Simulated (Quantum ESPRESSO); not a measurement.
Field gradients of CsGeI$_{3}$ from PBE PAW (JTH datasets; density from pw.x of a modified build of Quantum ESPRESSO, gradients reconstructed from it by a script), 20 Ha, k-mesh 4×4×4 through Γ:

```
CsGeI3
1.0
    4.33460    -4.51333     0.00000
    4.33460     4.51333     0.00000
   -0.21472     0.00000     5.98478
Cs Ge I
1 1 3
Cartesian
  0.64447   0.00000   2.49110
  5.26365   0.00000   5.28773
  4.85558   0.00000   2.44173
  2.80627   2.48097   5.39899
  2.80627  -2.48097   5.39899
```
The cell comes from the Materials Project (a computed structure). It is CsGeI3 in Cm; whether this form has been observed was not checked. Stability against distortions was not tested.

Vzz is the sum of three terms, each taken along its main axis: the smooth valence density, the ions (nucleus and frozen core) with the augmentation charges of all other spheres, and the all-electron minus smooth density in the atom's own sphere. The split hangs on the datasets.  Cores are frozen. Cs, Ge, I had no test against all-electron runs. Spin–orbit coupling is left out, a limit on Cs, I.

```json
[
 {"site": "Cs (atom 1)", "smooth valence density": "-0.006", "ions and other spheres": "0.006", "own sphere": "(withheld)", "Vzz (a.u.)": "(withheld)"},
 {"site": "Ge (atom 2)", "smooth valence density": "0.002", "ions and other spheres": "-0.009", "own sphere": "(withheld)", "Vzz (a.u.)": "(withheld)"},
 {"site": "I1 (atom 3)", "smooth valence density": "-0.066", "ions and other spheres": "0.110", "own sphere": "(withheld)", "Vzz (a.u.)": "(withheld)"},
 {"site": "I2 (atoms 4, 5)", "smooth valence density": "-0.062", "ions and other spheres": "0.111", "own sphere": "(withheld)", "Vzz (a.u.)": "(withheld)"}
]
```

### Question
Complete the blanks.

### Answer

- Cs (atom 1), own sphere: -0.045
- Cs (atom 1), Vzz (a.u.): -0.045
- Ge (atom 2), own sphere: -0.198
- Ge (atom 2), Vzz (a.u.): -0.205
- I1 (atom 3), own sphere: 4.251
- I1 (atom 3), Vzz (a.u.): 4.295
- I2 (atoms 4, 5), own sphere: 4.770
- I2 (atoms 4, 5), Vzz (a.u.): 4.820
